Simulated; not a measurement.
InAgSe2 (chalcopyrite)

```yaml
crystal:
  lattice:
    - [-3.03027, 3.03027, 5.94299]
    - [3.03027, -3.03027, 5.94299]
    - [3.03027, 3.03027, -5.94299]
  atoms:
    - { symbol: Ag, position: [0.75000, 0.25000, 0.50000] }
    - { symbol: Ag, position: [0.00000, 0.00000, 0.00000] }
    - { symbol: In, position: [0.25000, 0.75000, 0.50000] }
    - { symbol: In, position: [0.50000, 0.50000, 0.00000] }
    - { symbol: Se, position: [0.12469, 0.12500, 0.49969] }
    - { symbol: Se, position: [0.62531, 0.62500, 0.50031] }
    - { symbol: Se, position: [0.37500, 0.87531, 0.00031] }
    - { symbol: Se, position: [0.87500, 0.37469, 0.99969] }
```

The volume is varied about the relaxed value V₀ at fixed cell shape. The atoms relax within the cell's symmetry.

All values below come from PBEsol (plane waves to 420 eV, PAW, scalar-relativistic). k mesh 8×8×8 (Γ-centred), Fermi-Dirac smearing 0.05 eV. The energy includes the smearing's −TS. Compression counts positive. With the shape held, the modulus is that of even scaling; a crystal free to change shape is softer. InAgSe2 was relaxed with its symmetry unable to fall. Relaxed InAgSe2 has the space group of a phase filed in the COD or a table of measured cells, and wasn't matched to it further. ΔE is measured from the relaxed starting cell.

```csv
V (Å³/atom),ΔE (meV/atom)
22.920,166.7
24.012,85.5
25.103,34.8
26.194,8.0
27.286,0.0
28.377,6.8
29.469,withheld
30.560,52.8
31.652,87.3
```

Question: Fit a third-order Birch-Murnaghan form (E₀, V₀, B₀, B₀′ free) to the given rows and predict ΔE at V = 29.469.

Answer: Least squares on the 8 given rows: ΔE = E₀ + (9V₀B₀/16)·y²·[2 + (B₀′ − 4)y], y = (V₀/V)^(2/3) − 1, with V₀ = 27.287 Å³/atom, B₀ = 53.91 GPa (160.2 GPa = 1 eV/Å³; the term in eV is multiplied by 1000), B₀′ = 5.00, E₀ = 0.04 meV/atom; root-mean-square residual 0.05 meV/atom. At 29.469 the fit gives 25.2 meV/atom; the calculation gives 25.3 meV/atom, so the interpolation is off by -0.1 (-0.4 %). For the pressure the fit gives -3.4 GPa against the computed -3.4 GPa.

(A scan under strain: stresses follow from slopes of the energy per volume, elastic moduli from its curvatures.)
